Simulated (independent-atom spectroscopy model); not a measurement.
**X-ray reflectivity of SiC / Pt / Si**

Model calculation of the specular X-ray reflectivity by Parratt recursion with Névot-Croce roughness and Henke factors; no beam divergence or background; θ is the grazing angle of incidence, not 2θ. Photon energy 8047.8 eV; layers from the top.

| layer | density (g/cm³) | thickness (nm) | roughness of its top (nm) |
| --- | --- | --- | --- |
| SiC | 2.77 | 49.2 | 0.23 |
| Pt | 20.06 | 2.7 | 0.66 |
| Si | 2.33 | substrate | 0.9 |

```
θ (°)  log₁₀ R
 0.07     0.00
 0.09    -0.01
 0.11    -0.01
 0.13    -0.01
 0.15    -0.01
 0.17    -0.01
 0.19    -0.02
 0.21    -0.02
 0.23    -0.04
 0.25    -0.24
 0.27    -0.17
 0.29    -0.51
 0.31    -0.29
 0.33    -0.30
 0.35    -0.60
 0.37    -0.40
 0.39    -0.40
 0.41    -0.64
 0.43    -0.61
 0.45    -0.52
 0.47    -0.64
 0.49    -0.82
 0.51    -0.72
 0.53    -0.70
 0.55    -0.86
 0.57    -0.99
 0.59    -0.89
 0.61    -0.89
 0.63    -1.07
 0.65    -1.17
 0.67    -1.08
 0.69    -1.09
 0.71    -1.26
 0.73    -1.38
 0.75    -1.29
 0.77    -1.29
 0.79    -1.46
 0.81    -1.61
 0.83    -1.53
 0.85    -1.50
 0.87    -1.66
 0.89    -1.84
 0.91    -1.79
 0.93    -1.73
 0.95    -1.86
 0.97    -2.09
 0.99    -2.07
 1.01    -1.98
 1.03    -2.07
 1.05    -2.32
 1.07    -2.39
 1.09    -2.25
 1.11    -2.29
 1.13    -2.55
 1.15    -2.74
 1.17    -2.57
 1.19    -2.53
 1.21    -2.75
 1.23    -3.09
 1.25    -2.95
```

The reflectivity stays below one half from 0.35° on. Away from its ends the grid shows 14 minima deeper than 0.02 in log₁₀ R, and log₁₀ R is -3.0 at 1.25°.
